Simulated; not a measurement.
Co3W:
```yaml
crystal:
  lattice:
    - [5.04594, 0.00000, 0.00000]
    - [-2.52297, 4.36992, 0.00000]
    - [0.00000, 0.00000, 4.04463]
  atoms:
    - { symbol: Co, position: [0.83827, 0.67654, 0.25000] }
    - { symbol: Co, position: [0.16173, 0.32346, 0.75000] }
    - { symbol: Co, position: [0.16173, 0.83827, 0.75000] }
    - { symbol: Co, position: [0.83827, 0.16173, 0.25000] }
    - { symbol: Co, position: [0.32346, 0.16173, 0.25000] }
    - { symbol: Co, position: [0.67654, 0.83827, 0.75000] }
    - { symbol: W, position: [0.33333, 0.66667, 0.25000] }
    - { symbol: W, position: [0.66667, 0.33333, 0.75000] }
```

Relaxed with PBEsol. The run started spin-polarised and ended with the Co moments parallel and smaller W moments opposed to them, −1.50 μB per cell in all, so ↓ is the majority spin. Special points in fractions of this cell's reciprocal vectors: Γ (0.000, 0.000, 0.000); M (0.500, 0.000, 0.000); K (0.333, 0.333, 0.000); A (0.000, 0.000, 0.500); L (0.500, 0.000, 0.500); H (0.333, 0.333, 0.500).

Task: List the band energies nearest the Fermi level at these points for plane-wave PAW PBEsol.

Result: In eV from the Fermi level; about four levels below and three above (degenerate sets whole), none deeper than 8.9 eV; points with the same levels are listed once.

| k | below | above |
|---|---|---|
| Γ ↑ | -1.29 -1.29 -0.94 -0.87 -0.87 | 0.23 0.31 0.48 0.48 |
| M ↑ | -0.89 -0.88 -0.64 -0.58 | 0.01 0.31 0.37 |
| K ↑ | -0.79 -0.79 -0.37 -0.37 | 0.35 0.73 0.73 |
| A ↑ | -0.19 -0.19 -0.19 -0.19 | 0.40 0.40 0.68 0.68 |
| L ↑ | -0.84 -0.84 -0.83 -0.83 | 0.11 0.11 0.77 0.77 |
| H ↑ | -0.94 -0.94 -0.78 -0.78 | 0.22 0.22 0.80 0.80 |
| Γ ↓ | -1.14 -1.13 -1.13 -0.10 | 0.04 0.07 0.25 |
| M ↓ | -0.95 -0.89 -0.32 -0.07 | 0.17 0.61 0.68 |
| K ↓ | -1.07 -1.07 -0.73 -0.73 -0.09 | 0.50 0.50 0.79 |
| A ↓ | -0.49 -0.49 -0.49 -0.49 -0.01 -0.01 | 0.63 0.63 0.63 0.63 |
| L ↓ | -1.01 -1.01 -0.27 -0.27 | 0.44 0.44 0.61 0.61 |
| H ↓ | -0.97 -0.97 -0.20 -0.20 | 0.46 0.46 0.74 0.74 |

Space group P6_3/mmc. The workflow started from a Materials Project entry (that database holds measured and hypothetical structures alike); the Crystallography Open Database files this formula in space group No. 194, but the cells were not matched. Whether it is the stable phase at ambient conditions was not checked. The PBEsol relaxation kept the symmetry of its start; its stability against distortions is not shown here. The final state is ferrimagnetic, the only order run, not a proven ground state. Spin–orbit coupling is left out wherever it is not named.

Potentials: the later of the program's two PAW sets.
